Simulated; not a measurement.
Input:

NaTl3F6:
```
CELL_PARAMETERS angstrom
      0.00000     4.38624     4.38624
      4.38624     0.00000     4.38624
      4.38624     4.38624     0.00000
ATOMIC_POSITIONS crystal
  Na 0.00000 0.00000 0.00000
  Tl 0.25000 0.25000 0.25000
  Tl 0.75000 0.75000 0.75000
  Tl 0.50000 0.50000 0.50000
  F  0.74633 0.25367 0.25367
  F  0.25367 0.74633 0.74633
  F  0.25367 0.74633 0.25367
  F  0.74633 0.25367 0.74633
  F  0.25367 0.25367 0.74633
  F  0.74633 0.74633 0.25367
```

This is the r²SCAN-relaxed structure.

Problem. All from r²SCAN in a plane-wave PAW code, unless another level is named. Estimate the Bader charges.

Solution. Na +0.90, Tl +0.89 to +1.91, F -0.76 e.

Space group Fm-3m. The first step of the workflow began from a Materials Project structure, measured or hypothetical; the Crystallography Open Database copy checked does not list it. Whether it is the stable phase at ambient conditions was not checked. Symmetry was held in the r²SCAN relaxation; its stability against distortions is not shown here. Spin–orbit coupling is left out wherever it is not named.

Potentials: the later of the program's two PAW sets.
